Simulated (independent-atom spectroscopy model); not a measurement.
**Microprobe k-ratios of CaAlF₅**

Material: CaAlF₅, density 2.937 g/cm³ (from a cell in the Crystallography Open Database). Simulated microprobe data: single-scattering Monte Carlo (8000 tracks, Dirac elastic cross sections, Joy-Luo stopping), k-ratios against notional pure-element standards, absorption on the way out, no fluorescence or Coster-Kronig feeding. H to Be give no line. Absorption of lines under 1 keV comes from tables that are poor there, so their k-ratios are uncertain by tens of per cent; lines near an edge of the matrix are ill-defined too.

Beam 10 keV at normal incidence, take-off angle 52.5°.

```tsv
line	mass share (%)	k-ratio	k / mass fraction	escaping fraction	mean depth (nm)
Ca Kα	24.7	0.233	0.94	0.98	240
Al Kα	16.6	0.140	0.84	0.83	310
F Kα	58.6	0.427	0.73	0.63	340
```

Run: 0.40 s of CPU time on 1 thread of Intel(R) Xeon(R) Processor @ 2.60GHz (shared host), peak memory 0.87 GiB. The time includes the standards where they had not yet been cached.
